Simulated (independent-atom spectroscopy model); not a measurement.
**Cs₂RbCuF₆: ion backscattering**

Material: Cs₂RbCuF₆, density 4.412 g/cm³ (from a DFT-relaxed cell). Calculated for a thin film: kinematic factor at the mean atomic weight, Rutherford cross section in the laboratory frame with L'Ecuyer screening, area = atoms × cross section. Energy loss, isotope splitting and nuclear resonances are left out, resolution is ideal, and atoms about as light as the ion give no peak.

Input settings:

```yaml
task: "rbs"
elements: ["Cs", "Rb", "Cu", "F"]
counts: [2, 1, 1, 6]
density: 4.412   # g/cm^3
ion: "He"
ion_energy: 2.0   # MeV
scattering_angle: 150   # deg
```

Conditions: 2 MeV ⁴He ions, scattering angle 150°.

```tsv
energy (keV)	assignment	relative intensity	kinematic factor	cross section (b/sr)
900	F	7.5	0.4498	0.111
1581	Cu	13.9	0.7903	1.24
1679	Rb	22.7	0.8395	2.02
1787	Cs	100.0	0.8937	4.45
```

Question: How do the shares of the listed intensity compare with the atomic fractions?

Answer: Cs: 69.4 % of the intensity, 20.0 % of the atoms; Rb: 15.7 % of the intensity, 10.0 % of the atoms; Cu: 9.7 % of the intensity, 10.0 % of the atoms; F: 5.2 % of the intensity, 60.0 % of the atoms. The Rutherford cross section grows roughly as Z².
